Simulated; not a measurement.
A run. Input:

Input:
```yaml
crystal:
  lattice:
    - [2.962636968, 0.0, 0.0]
    - [-1.481318484, 2.5916352288, 0.0]
    - [0.0, 0.0, 41.0]
  periodic: [true, true, false]
  atoms:
    - { symbol: N, position: [0.3333333333, 0.6666666667, 0.4108281116] }
    - { symbol: Ge, position: [0.6666666667, 0.3333333333, 0.4253259544] }
    - { symbol: N, position: [0.6666666667, 0.3333333333, 0.4704853051] }
    - { symbol: Mo, position: [0.0, 0.0, 0.5] }
    - { symbol: N, position: [0.6666666667, 0.3333333333, 0.5295146949] }
    - { symbol: Ge, position: [0.6666666667, 0.3333333333, 0.5746740456] }
    - { symbol: N, position: [0.3333333333, 0.6666666667, 0.5891718884] }
kpoints:
  mp_grid: { grid: [18, 18, 1] }
hamiltonian:
  xc: r2scan
  dispersion: d4
  pseudopotentials: { kind: paw }
scf:
  occupations: { method: gaussian, width: 0.005 }
relax:
  f_tol: 0.005
  max_steps: 150
output:
  eigenvalues: true
  stress: true
  write_potential: true
  volumetric_format: []
```

Output (shortened):

```
WARN output.stress: scf.convergence.dr2_threshold = 2.5e-8 eV (the default of a walk held to its f_tol) is looser than the 7e-10 eV advised for a printed …
Pseudopotential: N, paw, valence charge 5
Pseudopotential: Ge, paw, valence charge 14
Pseudopotential: Mo, paw, valence charge 14
Functional definition: r2SCAN
Crystal: 7 atoms, lattice volume = 314.801 Å³
Basis set: ecut = 500 eV, 8149 PW (Γ), exchange–correlation on 96×96×1200 points (64 copies of the dense FFT grid, shifted against one another)
Bands: 38, of which v1, the nominal top of the filled ones, is band 31 counted from 1 (30 counted from 0)
Symmetry: 4 space group operations
Space group: Amm2 (ITA 38), of the structure as read, at distance tolerance 6.8e-5 Å
k-points: 91 of 324 (time reversal used)
SCF 1 converged in 8 iterations: F = -15115.752734 eV  dr2 = 4.06e-8
relax step   1: F+E_penalty+E_count = -15115.75273366 eV  Δ(F+E_penalty+E_count) = +0.000e0 eV  max|allowed force component| = 1.559e-1 eV/Å  Δτ_max = 0.0000 Å  (8 SCF iters, dr2 threshold 6.25e-7 eV, accepted)
Crystal: 7 atoms, lattice volume = 314.801 Å³
SCF 2 converged in 5 iterations: F = -15115.754582 eV  dr2 = 9.26e-7
relax step   2: F+E_penalty+E_count = -15115.75458240 eV  Δ(F+E_penalty+E_count) = -1.849e-3 eV  max|allowed force component| = 8.311e-2 eV/Å  Δτ_max = 0.0108 Å  (5 SCF iters, dr2 threshold 1.52e-6 eV, accepted)
Crystal: 7 atoms, lattice volume = 314.801 Å³
SCF 3 converged in 6 iterations: F = -15115.755097 eV  dr2 = 5.18e-8
relax step   3: F+E_penalty+E_count = -15115.75509688 eV  Δ(F+E_penalty+E_count) = -5.145e-4 eV  max|allowed force component| = 1.575e-2 eV/Å  Δτ_max = 0.0027 Å  (6 SCF iters, dr2 threshold 4.32e-7 eV, accepted)
Crystal: 7 atoms, lattice volume = 314.801 Å³
SCF 4 converged in 6 iterations: F = -15115.755120 eV  dr2 = 6.48e-9
relax step   4: F+E_penalty+E_count = -15115.75511963 eV  Δ(F+E_penalty+E_count) = -2.275e-5 eV  max|allowed force component| = 6.754e-3 eV/Å  Δτ_max = 0.0013 Å  (6 SCF iters, accepted)
Crystal: 7 atoms, lattice volume = 314.801 Å³
SCF 5 converged in 5 iterations: F = -15115.755123 eV  dr2 = 5.36e-9
relax step   5: F+E_penalty+E_count = -15115.75512256 eV  Δ(F+E_penalty+E_count) = -2.930e-6 eV  max|allowed force component| = 7.830e-4 eV/Å  Δτ_max = 0.0004 Å  (5 SCF iters, accepted)
Crystal: 7 atoms, lattice volume = 314.801 Å³
SCF 6 converged in 2 iterations: F = -15115.755123 eV  dr2 = 1.73e-9
WARN: The output density's exchange-correlation potential varies sharply where the density is thin …
SCF converged after 2 iterations
Stability not checked: this state was not tested for a lower state beside it, because too few of the mixer's solves of this state at the end of the SCF gave a …
Free energy (F): -15115.755123 eV
Harris-Foulkes:  -15115.755123 eV  (|F-HF|=9.04e-10)
Internal energy: -15115.755123 eV  (E = F + TS)
E sigma→0 (E₀):  -15115.755123 eV
Fermi energy:    -4.998141 eV
--- Per-component energies (eV) ---
  E_band       = -1483.189859
  E_kinetic    = 1191.729312
  E_local      = -333875.217498  (includes V_loc(G=0)·N_el)
  E_nonlocal   = 1172.381006
  E_hartree    = 165801.579777
  E_xc         = -556.343997
  E_vxc        = -731.680421  (∫ρ·V_xc dr)
  E_paw        = -7809.003109  (= ΣΔE_a)
  E_vpaw       = -887.574650  (= ΣTr[D̂ρ^β])
  E_aug_tail   = 0.000131  (compensation charges beyond the density's cutoff)
  E_vtau       = 44.004472  (kinetic-family band-sum trace: ∫τ·v_τ [+ j·A + Jᵃ·Aᵃ] dr)
  E_ewald      = 158962.375936
  E_disp       = -0.745686  (pairwise vdW)
  E_core_change = -2.510994  (= ΣΔE_core)
  E_smearing   =  0.000000  (= −TS)
  E_closure    =  0.000000  (closes the sum)
  Σ components = -15115.755123   (vs F -15115.755123, Δ=0.00e0)
--- Forces (eV/Å), atoms counted from 1 ---
  atom   1  N      0.00000000    -0.00003381    -0.00015549
  atom   2  Ge     0.00000000    -0.00007714     0.00025177
  atom   3  N      0.00000000    -0.00029193    -0.00008596
  atom   4  Mo     0.00000000     0.00080618     0.00000000
  atom   5  N      0.00000000    -0.00029193     0.00008596
  atom   6  Ge     0.00000000    -0.00007714    -0.00025177
  atom   7  N      0.00000000    -0.00003381     0.00015549
  max |Σ_I F_I| component: 4.18e-7 eV/Å
--- 2D stress c σ (N/m, compression-positive) ---
        4.984981       0.000000       0.000000
        0.000000       1.575449       0.000000
        0.000000       0.000000       0.000000
  P = ½ c Tr σ = 3.2802 N/m
--- Band table (eV; the first three rows and the last of 91) ---
  k-point 0: bands = ["-69.2018", "-42.5113", "-42.2346", "-42.2160", "-31.8520", "-31.8501", "-31.7986", "-31.7986", "-31.7932", "-31.7932", "-31.5829", "-31.5828", "-31.5793", "-31.5793", "-25.4160", "-25.3205", "-22.6096", "-21.1342", "-14.7195", …
  k-point 1: bands = ["-69.1991", "-42.5065", "-42.2586", "-42.2210", "-31.8547", "-31.8531", "-31.7950", "-31.7948", "-31.7893", "-31.7893", "-31.5831", "-31.5830", "-31.5813", "-31.5813", "-25.3621", "-25.2683", "-22.5681", "-21.1312", "-14.6732", …
  k-point 2: bands = ["-69.1911", "-42.4926", "-42.3271", "-42.2352", "-31.8629", "-31.8618", "-31.7846", "-31.7840", "-31.7780", "-31.7780", "-31.5869", "-31.5869", "-31.5836", "-31.5835", "-25.2015", "-25.1128", "-22.4489", "-21.1236", "-14.5468", …
  k-point 90: bands = ["-69.1047", "-42.8702", "-42.5373", "-42.3436", "-31.9155", "-31.9155", "-31.7166", "-31.7162", "-31.6817", "-31.6817", "-31.6308", "-31.6308", "-31.5850", "-31.5849", "-22.6424", "-22.6305", "-21.3869", "-21.2166", "-15.5556", …
--- Relaxed structure (5 steps of the walk, 5 accepted, 0 SCFs on fresh bases) ---
  F+E_penalty+E_count = -15115.75512256 eV   max|allowed force component| = 7.830e-4 eV/Å
  cell:  # Å, volume = 314.8010 Å³
    - [2.962636968, 0.0, 0.0]
    - [-1.481318484, 2.5916352288, 0.0]
    - [0.0, 0.0, 41.0]
  atoms:
    - { symbol: N, position: [0.33475121201234626, 0.6695024240246925, 0.41055950623608595] }
    - { symbol: Ge, position: [0.6669267940624, 0.3338535881247996, 0.4252601539290006] }
    - { symbol: N, position: [0.6656495560661297, 0.3312991121322593, 0.4703956982268244] }
    - { symbol: Mo, position: [-0.001321790981751295, -0.0026435819635025892, 0.5] }
    - { symbol: N, position: [0.6656495560661297, 0.3312991121322593, 0.5296043017731756] }
    - { symbol: Ge, position: [0.6669267940624, 0.3338535881247996, 0.5747398460709995] }
    - { symbol: N, position: [0.33475121201234626, 0.6695024240246925, 0.5894404937639142] }
```

Cost: roughly 15 core-minutes on shared cores.

This run is a variant of the relaxed cell: strain -1 % along x, +0 % along y, atoms relaxed.

The layer was typed in or built on a layer type; whether it exists free-standing was not checked. The strained cell keeps its size and symmetry.

Potentials: the later of the program's two PAW sets.

The program is a plane-wave DFT code.
